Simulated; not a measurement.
NaH (rock salt, Fm-3m), a = 4.7947 Å, b = 4.7947 Å, c = 4.7947 Å, α = 90.00°, β = 90.00°, γ = 90.00°; the cell used has 2 atoms.

Relaxed with r²SCAN.

Question: Decompose the optical modes at the zone centre into irreducible representations, and say which are infrared and Raman allowed.

Answer: Point group m-3m: Γ_opt = T1u. Infrared: T1u. Raman: none.

Question: Assign frequencies (DFPT, the unnamed program at the r²SCAN level (PAW); without the LO–TO term).

Answer: T1u 541 cm⁻¹.

The r²SCAN relaxation kept the symmetry of its start; phonons on a q-mesh show no instability.

Potentials: the later of the program's two PAW sets.
